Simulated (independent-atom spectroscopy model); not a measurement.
X-ray reflectivity of CoSi₂ / Ir / GaN / GaAs

Calculated: specular X-ray reflectivity by Parratt recursion with Névot-Croce roughness and Henke factors; no beam divergence or background; θ is the grazing angle of incidence, not 2θ. Photon energy 10000 eV; layers from the top.

```
layer  density (g/cm³)  thickness (nm)  roughness of its top (nm)
CoSi₂             4.45              11                       0.13
   Ir            21.24            40.4                       0.21
  GaN             5.79            2.11                        0.4
 GaAs             5.32       substrate                       0.32
```

(θ (°), log₁₀ R): (0.060, -0.01), (0.070, -0.01), (0.080, -0.02), (0.090, -0.02), (0.100, -0.02), (0.110, -0.02), (0.120, -0.03), (0.130, -0.03), (0.140, -0.03), (0.150, -0.03), (0.160, -0.04), (0.170, -0.04), (0.180, -0.05), (0.190, -0.05), (0.200, -0.06), (0.210, -0.06), (0.220, -0.07), (0.230, -0.08), (0.240, -0.09), (0.250, -0.10), (0.260, -0.11), (0.270, -0.13), (0.280, -0.15), (0.290, -0.17), (0.300, -0.20), (0.310, -0.24), (0.320, -0.26), (0.330, -0.28), (0.340, -0.28), (0.350, -0.27), (0.360, -0.24), (0.370, -0.22), (0.380, -0.20), (0.390, -0.19), (0.400, -0.18), (0.410, -0.18), (0.420, -0.19), (0.430, -0.21), (0.440, -0.24), (0.450, -0.29), (0.460, -0.39), (0.470, -0.52), (0.480, -0.67), (0.490, -0.86), (0.500, -0.95), (0.510, -1.02), (0.520, -1.24), (0.530, -1.48), (0.540, -1.44), (0.550, -1.36), (0.560, -1.41), (0.570, -1.63), (0.580, -1.85), (0.590, -1.71), (0.600, -1.50), (0.610, -1.43), (0.620, -1.51), (0.630, -1.72), (0.640, -1.85), (0.650, -1.68)

The reflectivity stays below one half from 0.46° on. Away from its ends the grid shows 4 minima deeper than 0.02 in log₁₀ R, and log₁₀ R is -1.7 at 0.65°.
